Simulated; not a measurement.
Ca:
```xyz
1
Lattice="-2.1082 2.1082 2.1082 2.1082 -2.1082 2.1082 2.1082 2.1082 -2.1082" Properties=species:S:1:pos:R:3 pbc="T T T"
Ca     0.0000     0.0000     0.0000
```

Relaxed with LDA. Special points in fractions of this cell's reciprocal vectors: Γ (0.000, 0.000, 0.000); H (0.500, -0.500, 0.500); N (0.000, 0.000, 0.500); P (0.250, 0.250, 0.250).

Q: List the band energies nearest the Fermi level at these points for the unnamed program at the LDA level (PAW).

A: In eV from the Fermi level; about four levels below and three above (degenerate sets whole), none deeper than 8.9 eV; points with the same levels are listed once.

```json
[
 {"k": "Γ", "below": "-4.28", "above": "2.33 2.33 2.33"},
 {"k": "H", "below": "-0.13 -0.13", "above": "4.42 4.42 4.42"},
 {"k": "N", "below": "-1.02", "above": "0.15 1.26 3.45"},
 {"k": "P", "below": "–", "above": "0.34 0.34 0.34"}
]
```

Space group Im-3m (bcc (W type)). This is a known high-temperature phase of the composition, computed here at zero pressure and temperature. Symmetry was held in the LDA relaxation; its stability against distortions is not shown here. The volume moved by -17 % from the start of the relaxation. The starting cell was measured at about 740 K, so the fall holds both thermal expansion and LDA's usual overbinding.

Potentials: the earlier of the program's two PAW sets. The files were generated under PBE; for other functionals the program regenerates the frozen cores, and for LDA and PBEsol the local potential too.
